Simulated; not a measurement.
# Energy ranking of Er3O structures

The calculation used DFT PBE, scalar-relativistic, plane waves, PAW, and for the lanthanide a 4f-in-core norm-conserving potential. All cells share a 770 eV cutoff and Γ-centred k meshes spaced at most about 0.3 Å⁻¹ (about 0.25 or finer for metals, 2π included). No spin polarisation.

Energies over the elements count from the elements' standard structures at the same level (O₂ as a molecule), with no fitted energy shifts.

These are static total energies at zero pressure. Larger cells and other orderings weren't all tried, so the list isn't exhaustive. The k mesh leaves some 4 meV/atom of noise in the energy of each metallic cell. In P-6m2, P4/mmm, Pm-3m, Fm-3m an odd number of valence electrons (the lanthanide is held trivalent, its 4f shell in the core) allows no gap without spin; another valence of the lanthanide, a larger cell or a magnetic state could open one.

Invented guesses were relaxed alike, and ends that match in structure were merged. ΔE counts from the first row. Coordination counts Er atoms around O (those within 1.25 times the shortest such distance or 1.15 times the sum of covalent radii, 1.27 where that leaves under three; a plus sign parts nearer from farther groups; the shortest distance is added where it exceeds 1.18 times the sum of covalent radii). The ends were matched against large subsets of the Crystallography Open Database and the Materials Project, so a missing match doesn't prove that a structure is unreported.

```csv
#,reached from,type and space group,atoms,Å³/atom,coordination,ΔE (meV/atom),gap on mesh (eV),in databases
1,K3N type (P6_3/mcm),P6_3/mcm (No. 193),8,22.7,O 6,0,0.00,no match
2,random cell,P-6m2 (No. 187),4,28.2,O 3,364,0.00,no match
3,random cell,P4/mmm (No. 123),4,21.3,O 8,575,0.00,no match
4,Mg3Cd type (P6_3/mmc),P6_3/mmc (No. 194),8,23.8,O 12 from 3.1 Å,1517,0.00,no match
5,Pr3Sn type (Pm-3m),Pm-3m (No. 221),4,23.3,O 12 from 3.2 Å,1526,0.00,no match
6,TaW3 type (Fm-3m),"BiF3 (D0_3), Fm-3m (No. 225)",4,23.9,O 8+6 from 3.1 Å,1710,0.00,no match
```

The lowest: Space group P6_3/mcm (No. 193), hexagonal, a = 6.110 Å, c = 5.617 Å. Er has 2 O at 2.40 Å and 12 Er at 3.37–3.61 Å; around O lie 6 Er at 2.40 Å and 2 O at 2.81 Å. Its energy over the elements is −1.39 eV/atom. Whether it is stable depends on the other phases of the system, which aren't compared here. An observed structure of this formula, if there is one, may be missing.

```cif
data_structure
_symmetry_space_group_name_H-M 'P 1'
_symmetry_Int_Tables_number 1
_cell_length_a 6.1097
_cell_length_b 6.1097
_cell_length_c 5.6170
_cell_angle_alpha 90.000
_cell_angle_beta 90.000
_cell_angle_gamma 120.000
_cell_volume 181.58
loop_
_atom_site_label
_atom_site_type_symbol
_atom_site_fract_x
_atom_site_fract_y
_atom_site_fract_z
_atom_site_occupancy
Er1 Er 0.31854 0.00000 0.25000 1
Er2 Er 0.31854 0.31854 0.75000 1
Er3 Er 0.00000 0.31854 0.25000 1
Er4 Er 0.68146 0.00000 0.75000 1
Er5 Er 0.68146 0.68146 0.25000 1
Er6 Er 0.00000 0.68146 0.75000 1
O1 O 0.00000 0.00000 0.00000 1
O2 O 0.00000 0.00000 0.50000 1
```

The second: Space group P-6m2 (No. 187), hexagonal, a = 3.610 Å, c = 10.013 Å. Around Er on a site of symmetry -6m2 lie 3 O at 2.08 Å, 6 Er at 3.61 Å and 6 Er at 3.97 Å; around Er on a site of symmetry 3m lie 1 Er at 3.25 Å, 6 Er at 3.61 Å, 3 Er at 3.97 Å and 3 O at 3.97 Å; around O lie 3 Er at 2.08 Å, 6 O at 3.61 Å, 6 Er at 3.97 Å and 3 Er at 4.17 Å. Counting Er atoms around O, the first has O 6 and the second has O 3. Cells relaxed within their symmetry can be saddle points.

```yaml
crystal:
  lattice:
    - [3.60958, 0.00000, 0.00000]
    - [-1.80479, 3.12599, 0.00000]
    - [0.00000, 0.00000, 10.01304]
  atoms:
    - { symbol: Er, position: [0.66667, 0.33333, 0.00000] }
    - { symbol: Er, position: [0.33333, 0.66667, 0.33777] }
    - { symbol: Er, position: [0.33333, 0.66667, 0.66223] }
    - { symbol: O, position: [0.00000, 0.00000, 0.00000] }
```

Some types were kept out of the candidates beforehand, so the set may lack a known form.

The lanthanide is trivalent by construction, without f bands, f moments or other valences. The reference runs of the other elements, and any phases without the lanthanide, used 420 eV, which shifts energies against them by under 10 meV/atom. The lanthanide's reference is the lowest of its hcp, dhcp and fcc cells.
